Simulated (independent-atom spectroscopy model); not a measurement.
**X-ray reflectivity of ZrN / Ti / Nb₂O₅ / La / SrTiO₃**

Model calculation of the specular X-ray reflectivity by Parratt recursion with Névot-Croce roughness and Henke factors; no beam divergence or background; θ is the grazing angle of incidence, not 2θ. Photon energy 8047.8 eV; layers from the top.

```
 layer  density (g/cm³)  thickness (nm)  roughness of its top (nm)
   ZrN             6.86            6.37                       0.24
    Ti             4.27              53                       0.92
 Nb₂O₅             4.45            12.1                       0.19
    La             5.37            42.4                       0.59
SrTiO₃             5.12       substrate                       0.65
```

```
θ (°)  log₁₀ R
 0.06    -0.01
 0.07    -0.01
 0.08    -0.01
 0.09    -0.01
  0.1    -0.01
 0.11    -0.01
 0.12    -0.02
 0.13    -0.02
 0.14    -0.02
 0.15    -0.02
 0.16    -0.02
 0.17    -0.03
 0.18    -0.03
 0.19    -0.03
  0.2    -0.03
 0.21    -0.04
 0.22    -0.04
 0.23    -0.04
 0.24    -0.05
 0.25    -0.06
 0.26    -0.06
 0.27    -0.08
 0.28    -0.10
 0.29    -0.14
  0.3    -0.20
 0.31    -0.28
 0.32    -0.31
 0.33    -0.39
 0.34    -0.45
 0.35    -0.46
 0.36    -0.52
 0.37    -0.60
 0.38    -0.64
 0.39    -0.67
  0.4    -0.72
 0.41    -0.80
 0.42    -0.83
 0.43    -0.87
 0.44    -0.93
 0.45    -0.99
 0.46    -1.05
 0.47    -1.09
 0.48    -1.11
 0.49    -1.18
  0.5    -1.28
 0.51    -1.33
 0.52    -1.35
 0.53    -1.39
 0.54    -1.44
 0.55    -1.53
 0.56    -1.64
 0.57    -1.68
 0.58    -1.66
 0.59    -1.71
  0.6    -1.82
 0.61    -1.91
 0.62    -1.99
 0.63    -2.04
 0.64    -2.03
 0.65    -2.06
```

The reflectivity stays below one half from 0.32° on. Away from its ends the grid shows no minima deeper than 0.02 in log₁₀ R, and log₁₀ R is -2.1 at 0.65°. Above the critical angle this step would barely resolve the fastest fringes.
